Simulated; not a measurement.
## Field gradients of BaLi2MgP2O8 from run to run

Cell of run 1: a Materials Project structure (computed, not necessarily an observed phase), taken as it stands.

Space group P-3 (No. 147); a = 5.1008, c = 7.1963 Å, γ = 120.00°.

```csv
site,Wyckoff,site symmetry,x,y,z
Ba,1b,-3..,0.0000,0.0000,0.5000
Li,2d,3..,0.6667,0.3333,0.2310
Mg,1a,-3..,0.0000,0.0000,0.0000
P,2d,3..,0.6667,0.3333,0.7512
O7,2d,3..,0.6667,0.3333,0.5359
O9,6g,1,0.3598,0.2956,0.8213
```

One atom of each set is listed.

All runs are DFT with the program (plane waves and PAW, scalar-relativistic unless spin–orbit coupling is named, Γ-centred meshes, Fermi–Dirac smearing where given) in this cell.

Run 1: PBE, gradients read without the response of the cores, atoms as given; 420 eV, 5×5×3 k-points, smearing 0.02 eV.
Run 2: r2SCAN, gradients read without the response of the cores, atoms as given; 500 eV, 5×5×3 k-points, smearing 0.02 eV.
Run 3: PBE with spin–orbit coupling, gradients read without the response of the cores, atoms as given; 420 eV, 5×5×3 k-points, smearing 0.02 eV.
Run 4: LDA, gradients read without the response of the cores, atoms as given; 420 eV, 5×5×3 k-points, smearing 0.02 eV; the PAW files are those made for PBE.

```tsv
run	Ba V_zz (η)	Mg V_zz (η)	O7 V_zz (η)	O9 V_zz (η)
1	-2.12 (0.00)	-0.18 (0.00)	8.97 (0.00)	9.10 (0.18)
2	-2.36 (0.00)	-0.15 (0.00)	9.32 (0.00)	9.35 (0.18)
3	?	?	?	?
4	-2.30 (0.00)	-0.15 (0.00)	8.63 (0.00)	8.78 (0.19)
```

V_zz in 10²¹ V/m²; 4 of the 6 sets of like atoms are followed.

Problem. Estimate the row of run 3.

Solution. Ba: -2.12 (0.00); Mg: -0.18 (0.00); O7: 8.97 (0.00); O9: 9.10 (0.18). It lies nearest to run 1, from whose tensors on these sites it differs by 0.01 at most (largest principal value of the difference). Taken one at a time, the functional (between the two that differ most) moves the tensors on these sites by up to 0.69 (largest principal value of the change, on O7), spin–orbit coupling by 0.01.

In runs 2, 4 the atoms aren't at the calculated equilibrium (largest force 0.51, 0.37 eV/Å). The cell isn't the equilibrium one in runs 2, 4 (calculated pressure -5, -8 GPa), and the entry's cell may itself be off.

Timing: 4 timed runs behind this (inputs of 14 atoms) needed 5.6 to 54 s of wall time each, on one thread of Intel Xeon 6975P-C (Granite Rapids). Launch command: `dft run input.yaml --threads 1 --pin off --max-ram 3072MiB --backend cpu --events-out ev --progress --plain --runs-dir out`. The hosts were shared, and the program was a development build.
